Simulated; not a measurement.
**Question.** Each is relaxed and computed with DFT-PBEsol with PAW potentials. Which is the only one with a gap?
A) BP, P6_422 (B on 3c, P on 3d)
B) AgI, P6_422 (Ag on 3c, I on 3d)
C) GaSb, P6_422 (Ga on 3c, Sb on 3d)
D) GaAs, P6_422 (Ga on 3c, As on 3d)

**Answer.** B, AgI, P6_422 (Ag on 3c, I on 3d). AgI: gap 0.56 eV (indirect); BP: metal; GaAs: metal; GaSb: metal. Typed or built starts, not in the databases checked: AgI, P6_422 (Ag on 3c, I on 3d); BP, P6_422 (B on 3c, P on 3d); GaAs, P6_422 (Ga on 3c, As on 3d); GaSb, P6_422 (Ga on 3c, Sb on 3d). Not the usual ambient phase: AgI, P6_422 (Ag on 3c, I on 3d); BP, P6_422 (B on 3c, P on 3d); GaAs, P6_422 (Ga on 3c, As on 3d); GaSb, P6_422 (Ga on 3c, Sb on 3d). All cells were relaxed under the symmetry of their starts (and spin orders); stability against distortions was not tested throughout. Rows with no word on spin ran without spin polarisation. Scalar-relativistic: spin–orbit coupling is off unless named, which matters more the heavier the elements.

Potentials: the later of the program's two PAW sets.
